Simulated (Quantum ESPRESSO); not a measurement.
Field gradients of Li3BN2 from the PAW reconstruction of the field gradient on a scalar-relativistic PBE ground state (a modified build of Quantum ESPRESSO, JTH datasets), 25 Ha, k-mesh 5×5×5 through Γ:

```yaml
crystal:
  lattice:
    - [4.56945, 0.00000, 0.00000]
    - [0.00000, 4.56945, 0.00000]
    - [0.00000, 0.00000, 5.27152]
  atoms:
    - { symbol: Li, position: [0.50000, 0.00000, 0.25000] }
    - { symbol: Li, position: [0.50000, 0.00000, 0.75000] }
    - { symbol: Li, position: [0.00000, 0.50000, 0.25000] }
    - { symbol: Li, position: [0.00000, 0.50000, 0.75000] }
    - { symbol: Li, position: [0.50000, 0.50000, 0.00000] }
    - { symbol: Li, position: [0.00000, 0.00000, 0.50000] }
    - { symbol: B, position: [0.50000, 0.50000, 0.50000] }
    - { symbol: B, position: [0.00000, 0.00000, 0.00000] }
    - { symbol: N, position: [0.79250, 0.79250, 0.00000] }
    - { symbol: N, position: [0.20750, 0.20750, 0.00000] }
    - { symbol: N, position: [0.70750, 0.29250, 0.50000] }
    - { symbol: N, position: [0.29250, 0.70750, 0.50000] }
```
The cell was made here from a computed Materials Project entry: strained by +2 % along the unique axis and by -1 % across it, atoms relaxed (PBE without dispersion, pw.x of Quantum ESPRESSO, symmetry kept). The parent is Li3BN2 in P4₂/mnm; whether this form has been observed was not checked. Stability against distortions was not tested.

Vzz is the sum of three terms, each taken along its main axis: the smooth valence density, the ions (nucleus and frozen core) with the augmentation charges of all other spheres, and the all-electron minus smooth density in the atom's own sphere. The split hangs on the datasets.  Cores are frozen. Against all-electron runs on small test molecules, this scheme's |Vzz| missed by +6 % on Li, +19 % on B, under 1 % on N. Where η passes 0.9 the sign of Vzz means little.

| site | smooth valence density | ions and other spheres | own sphere | Vzz (a.u.) |
|---|---|---|---|---|
| Li2 (atoms 5, 6) | -0.366 | 0.302 | ___ | ___ |
| B (atoms 7, 8) | -1.347 | 1.125 | ___ | ___ |

### Question
What belongs in the gaps?

### Answer

- Li2 (atoms 5, 6), own sphere: -0.008
- Li2 (atoms 5, 6), Vzz (a.u.): -0.071
- B (atoms 7, 8), own sphere: -0.239
- B (atoms 7, 8), Vzz (a.u.): -0.461
